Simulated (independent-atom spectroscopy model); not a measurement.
Calculated for a thin film: kinematic factor at the mean atomic weight, Rutherford cross section in the laboratory frame with L'Ecuyer screening, area = atoms × cross section. Energy loss, isotope splitting and nuclear resonances are left out, resolution is ideal, and atoms about as light as the ion give no peak. Conditions: 1 MeV ⁴He ions, scattering angle 170°.

Task: Which composition gives this spectrum?

| energy (keV) | relative intensity |
| --- | --- |
| 428 | 4.5 |
| 665 | 5.3 |
| 927 | 100.0 |

In this model the signal per atom, relative to the largest, is 0.0111 for the peak at 428, 0.0530 for the peak at 665, 1.00 for the peak at 927.

A. KBiF₄
B. KBiF₆
C. K₃BiF₆
D. KBi₃F₁₀

Result: A. Assignments: 428 F, 665 K, 927 Bi. Intensity over signal per atom gives F 4.5/0.0111 ≈ 400, K 5.3/0.0530 ≈ 100, Bi 100.0/1.00 ≈ 100, in the ratio 4 : 1 : 1.
